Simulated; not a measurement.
Input file for the program:

Input:
```yaml
crystal:
  lattice:
    - [0.0, 3.0813060488, 3.0813060488]
    - [3.0813060488, 0.0, 3.0813060488]
    - [3.0813060488, 3.0813060488, 0.0]
  atoms:
    - { symbol: Ba, position: [0.0, 0.0, 0.0] }
kpoints:
  mp_grid: { grid: [12, 12, 12] }
  band_path:
    path:
      - [[0.0, 0.0, 0.0], [0.5, 0.0, 0.5], [0.625, 0.25, 0.625]]  # Γ-X-U
      - [[0.375, 0.375, 0.75], [0.0, 0.0, 0.0], [0.5, 0.5, 0.5], [0.5, 0.25, 0.75], [0.5, 0.0, 0.5]]  # K-Γ-L-W-X
    npoints: 18
basis: { xc_grid: 2 }
hamiltonian:
  xc: pbesol
  pseudopotentials: { kind: paw }
scf:
  n_extra_bands: 8
  convergence: { dr2_threshold: 0.0000000001 }
  occupations: { method: gaussian, width: 0.1 }
checkpoint: { write: metal.run }
output:
  forces: true
  stress: true
  eigenvalues: true
  cutoff_correction: 700 eV
  dos:
    e_range: [-15.0, 12.0]
    de: 0.05
    nscf_kmesh: { grid: [17, 17, 17] }
    projected: { site_lists: { cell: [Ba] } }
```

Output (shortened):

```
Pseudopotential: Ba, paw, valence charge 10
Functional definition: PBEsol
Crystal: 1 atoms, lattice volume = 58.511 Å³
Basis set: ecut = 420 eV, 1139 PW (Γ), exchange–correlation on 60×60×60 points (8 copies of the dense FFT grid, shifted against one another)
Bands: 13, of which v1, the nominal top of the filled ones, is band 5 counted from 1 (4 counted from 0)
Symmetry: 48 space group operations
Space group: Fm-3m (ITA 225), of the structure as read, at distance tolerance 3.9e-5 Å
k-points: 72 of 1728
SCF iter   1: F=—  HF=-5862.596255 eV  |F-HF|=—  |Δ(HF+E_count)|=         —  Δρ=1.58e-3  dr2=1.06e-3  ethr=1.77e-3  ⟨swp⟩=7.5  Hψ=8153  notcnv=0  defer=24
preconditioner: auto → none
SCF iter   2: F=—  HF=-5862.596456 eV  |F-HF|=—  |Δ(HF+E_count)|=   2.02e-4  Δρ=9.21e-4  dr2=4.37e-4  ethr=1.06e-5  ⟨swp⟩=2.4  Hψ=1759  notcnv=0  defer=35
SCF iter   3: F=—  HF=-5862.596483 eV  |F-HF|=—  |Δ(HF+E_count)|=   2.63e-5  Δρ=1.80e-4  dr2=2.29e-5  ethr=4.37e-6  ⟨swp⟩=2.6  Hψ=995  notcnv=0  defer=35
SCF iter   4: F=—  HF=-5862.596474 eV  |F-HF|=—  |Δ(HF+E_count)|=   8.76e-6  Δρ=4.95e-5  dr2=9.09e-7  ethr=2.29e-7  ⟨swp⟩=2.2  Hψ=1100  notcnv=0  defer=35
SCF iter   5: F=—  HF=-5862.596474 eV  |F-HF|=—  |Δ(HF+E_count)|=   3.31e-7  Δρ=7.32e-6  dr2=3.82e-8  ethr=9.09e-9  ⟨swp⟩=2.0  Hψ=1115  notcnv=0  defer=35
SCF iter   6: F=—  HF=-5862.596474 eV  |F-HF|=—  |Δ(HF+E_count)|=   1.27e-8  Δρ=2.17e-6  dr2=3.30e-9  ethr=3.82e-10  ⟨swp⟩=2.8  Hψ=1156  notcnv=0  defer=35
SCF iter   7: F=—  HF=-5862.596474 eV  |F-HF|=—  |Δ(HF+E_count)|=   1.28e-9  Δρ=4.38e-7  dr2=1.25e-10  ethr=3.30e-11  ⟨swp⟩=2.9  Hψ=1184  notcnv=0  defer=35
SCF iter   8: F=-5862.596474 eV  HF=-5862.596474 eV  |F-HF|=0.00e0  |Δ(HF+E_count)|=  4.37e-11  Δρ=1.90e-8  dr2=2.11e-13  ethr=1.00e-12  ⟨swp⟩=8.8  Hψ=5603  notcnv=0
SCF 1 converged in 8 iterations: F = -5862.596474 eV  dr2 = 2.11e-13
NSCF: frozen V_eff on 110 k-points
NSCF: frozen V_eff on 165 k-points
SCF converged after 8 iterations
Free energy (F): -5862.596474 eV
Harris-Foulkes:  -5862.596474 eV  (|F-HF|=0.00e0)
Internal energy: -5862.588103 eV  (E = F + TS)
E sigma→0 (E₀):  -5862.592288 eV
Entropy (-TS):   -0.008372 eV (-8.372 meV/atom)
Estimated correction to a cutoff of 700 eV: -0.000107 eV
Fermi energy:    6.324477 eV
--- Per-component energies (eV) ---
  E_band       = -78.894112
  E_kinetic    = 166.890606
  E_local      = -359.697418  (includes V_loc(G=0)·N_el)
  E_nonlocal   = 58.578594
  E_hartree    = 112.953202
  E_xc         = -165.284946
  E_vxc        = -133.564865  (∫ρ·V_xc dr)
  E_paw        = -5140.526935  (= ΣΔE_a)
  E_vpaw       = -37.007440  (= ΣTr[D̂ρ^β])
  E_aug_tail   = -0.000002  (compensation charges beyond the density's cutoff)
  E_ewald      = -535.652637
  E_core_change = 0.151433  (= ΣΔE_core)
  E_smearing   = -0.008372  (= −TS)
  E_closure    = 0.000000  (closes the sum)
  Σ components = -5862.596474   (vs F -5862.596474, Δ=0.00e0)
  [band-id]    e_kinetic+e_local+e_nonlocal+2·e_hartree+e_vxc+e_vpaw+e_augmentation_tail = -78.894119   (vs E_band -78.894112, Δ=-7.77e-6)
--- Forces (eV/Å), atoms counted from 1 ---
  atom   1  Ba     0.00000000     0.00000000     0.00000000
  max |Σ_I F_I| component: 0.0 eV/Å
--- Stress (GPa, compression-positive) ---
       -0.000195       0.000000       0.000000
        0.000000      -0.000195       0.000000
        0.000000       0.000000      -0.000195
  P = ⅓ Tr σ = -0.0002 GPa (-0.002 kbar)
--- Band table (eV; the first three rows and the last of 72) ---
  k-point 0: bands = ["-22.4138", "-7.2973", "-7.2973", "-7.2973", "3.4955", "8.1741", "8.1741", "8.1741", "9.8927", "9.8927", "10.8857", "12.1278", "12.1278"]
  k-point 1: bands = ["-22.4101", "-7.3402", "-7.3025", "-7.3025", "3.6305", "7.9899", "8.2341", "8.2341", "9.7780", "9.7780", "11.1310", "12.0355", "12.2847"]
  k-point 2: bands = ["-22.3999", "-7.4548", "-7.3168", "-7.3168", "4.0046", "7.6258", "8.3518", "8.3518", "9.6144", "9.6144", "11.4519", "12.0198", "12.6173"]
  k-point 71: bands = ["-22.3394", "-7.6828", "-7.6828", "-7.5176", "6.2277", "7.0954", "7.0954", "8.5779", "11.6366", "11.7708", "11.7708", "12.2826", "13.1430"]
```

Cost: around 11 core-seconds (rough) on shared cores.

The first step of the workflow began from a Materials Project structure, measured or hypothetical; the Crystallography Open Database copy checked does not list it. It is not the phase usual at ambient conditions (space group No. 229). The PBEsol relaxation kept the symmetry of its start; whether a distortion lowers the energy is not shown. Spin–orbit coupling is left out wherever it is not named.

Potentials: the later of the program's two PAW sets.

The program is a plane-wave DFT code.
